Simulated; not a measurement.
# Relaxation of Hf4Si6C

Level of theory: DFT PBE, scalar-relativistic, plane waves, PAW. (420 eV cutoff, 5×5×3 k-mesh, Gaussian smearing of 0.10 eV, no spin polarisation)

What was changed: C after trading places with the vacancy, charge +0, atoms relaxed.

Spin-orbit coupling is left out, which matters for the bands and energies of heavy elements.


Spin polarisation was left out.

Command:

```bash
dft run input.yaml --threads 4 --pin off --max-ram 10240MiB --backend cpu --events-out ev --progress --plain --runs-dir out
```

Input:

```yaml
crystal:
  lattice:
    - [-3.682534931, 0.0, 3.6597919835]
    - [-3.682534931, 0.0, -3.6597919835]
    - [-1.8412674655, -7.2960000599, 0.0]
  atoms:
    - { symbol: Hf, position: [0.4277313822, 0.6777313822, 0.7890744711] }
    - { symbol: Hf, position: [0.9277313822, 0.1777313822, 0.7890744711] }
    - { symbol: Hf, position: [0.5722686178, 0.3222686178, 0.2109255289] }
    - { symbol: Hf, position: [0.0722686178, 0.8222686178, 0.2109255289] }
    - { symbol: C, position: [0.9021398634, 0.6521398634, -0.1085594536] }
    - { symbol: Si, position: [0.0978601366, 0.3478601366, 0.1085594536] }
    - { symbol: Si, position: [0.4021398634, 0.1521398634, 0.8914405464] }
    - { symbol: Si, position: [0.7498590856, 0.9998590856, 0.5005636575] }
    - { symbol: Si, position: [0.2498590856, 0.4998590856, 0.5005636575] }
    - { symbol: Si, position: [0.2501409144, 0.0001409144, 0.4994363425] }
    - { symbol: Si, position: [0.7501409144, 0.5001409144, 0.4994363425] }
basis:
  ecutwfc: 420
  xc_grid: 2
kpoints:
  mp_grid: { grid: [5, 5, 3], shift: [0.0, 0.0, 0.0] }
hamiltonian:
  xc: pbe
scf:
  occupations: { method: gaussian, width: 0.1 }
output:
  forces: true
  stress: false
  eigenvalues: true
  write_density: true
  write_potential: true
  elf: true
  volumetric_format: npy
relax:
  adjacent_minimum: "off"
  f_tol: 0.02
  max_steps: 60
```

F is the free energy.

Steps:

```tsv
step	F − F(1) (eV)	largest force component (eV/Å)
1	0.0000	1.411
2	-0.5903	1.681
3	-1.0129	0.549
4	-1.1016	0.255
5	-1.1897	0.203
6	-1.2288	0.169
7	-1.2301	0.212
8	-1.2389	0.098
9	-1.2417	0.038
10	-1.2426	0.022
11	-1.2428	0.003
```

Relaxed structure:

```cif
data_structure
_symmetry_space_group_name_H-M 'P 1'
_symmetry_Int_Tables_number 1
_cell_length_a 5.1918
_cell_length_b 5.1918
_cell_length_c 7.5248
_cell_angle_alpha 80.005
_cell_angle_beta 80.005
_cell_angle_gamma 89.645
_cell_volume 196.66
loop_
_atom_site_label
_atom_site_type_symbol
_atom_site_fract_x
_atom_site_fract_y
_atom_site_fract_z
_atom_site_occupancy
Hf1 Hf 0.47671 0.67259 0.79591 1
Hf2 Hf 0.93037 0.11901 0.79605 1
Hf3 Hf 0.58109 0.35481 0.19081 1
Hf4 Hf 0.05458 0.82178 0.18841 1
C1 C 0.81241 0.69946 0.97602 1
Si1 Si 0.09213 0.37750 0.05747 1
Si2 Si 0.41610 0.12569 0.91848 1
Si3 Si 0.75480 0.99567 0.48588 1
Si4 Si 0.26147 0.50042 0.49215 1
Si5 Si 0.25915 0.99374 0.49261 1
Si6 Si 0.76333 0.49145 0.49765 1
```

It takes space group P1 (No. 1, triclinic). The conventional cell has a = 5.192 Å, b = 5.192 Å, c = 7.525 Å, α = 80.01°, β = 80.01°, γ = 89.65°. Hf (site symmetry 1) is surrounded by 1 C at 2.40 Å and 1 Si at 2.67 Å. Hf (site symmetry 1) has 1 C at 2.38 Å and 1 Si at 2.67 Å as nearest neighbours. Hf (site symmetry 1) has 1 C at 2.37 Å and 1 Si at 2.66 Å as nearest neighbours. Hf (site symmetry 1) is surrounded by 1 C at 2.37 Å and 1 Si at 2.65 Å. C (site symmetry 1) has 1 Si at 2.28 Å and 4 Hf at 2.37 to 2.40 Å as nearest neighbours. Around Si (site symmetry 1) lie 1 C at 2.28 Å and 1 Si at 2.34 Å. Si (site symmetry 1) is surrounded by 1 Si at 2.34 Å and 2 Hf at 2.67 Å. Around Si (site symmetry 1) lie 4 Si at 2.57 to 2.63 Å and 4 Hf at 2.78 to 2.91 Å.

The run converged. It took 5.1 min on 4 threads of Arm Neoverse V1, with other jobs on the host, peak memory 0.98 GiB.